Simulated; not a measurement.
Consider the following.

Al2ZnTe4:
Space group I-4 (No. 82); a = 5.962 Å, b = 5.962 Å, c = 11.776 Å, α = 90.00°, β = 90.00°, γ = 90.00°

```json
[
 {"atom": "Al", "site": "2d", "symmetry": "-4..", "x": "0.5000", "y": "0.0000", "z": "0.2500"},
 {"atom": "Al", "site": "2b", "symmetry": "-4..", "x": "0.0000", "y": "0.0000", "z": "0.5000"},
 {"atom": "Zn", "site": "2a", "symmetry": "-4..", "x": "0.0000", "y": "0.0000", "z": "0.0000"},
 {"atom": "Te", "site": "8g", "symmetry": "1", "x": "0.2334", "y": "0.2683", "z": "0.1342"}
]
```
(The calculation used a cell of 7 atoms; values per cell refer to that cell.)

This is the PBEsol-relaxed structure.

Question: All from the unnamed program at the PBEsol level (PAW), unless another level is named. Estimate the hole effective mass with spin–orbit coupling.

Answer: 0.18, 0.18, 0.46 mₑ (principal values).

Question: Next, the smallest direct gap on the standard path?

Answer: 1.69 eV.

Question: Predict the electron effective mass.

Answer: 0.22, 0.40, 0.40 mₑ (principal values).

Question: Predict the conduction-band minimum.

Answer: at M.

Question: And the weight of the conduction-edge state by species (Voronoi cells)?

Answer: Te 56 %, Al 27 %, Zn 16 %.

Question: Predict the valence-band maximum.

Answer: at Γ.

The workflow started from a Materials Project entry (that database holds measured and hypothetical structures alike); the Crystallography Open Database files this formula in space group No. 82, but the cells were not matched. Its standing as an ambient phase is unchecked. Symmetry was held in the PBEsol relaxation; its stability against distortions is not shown here. Spin–orbit coupling is left out wherever it is not named.

Potentials: the later of the program's two PAW sets.
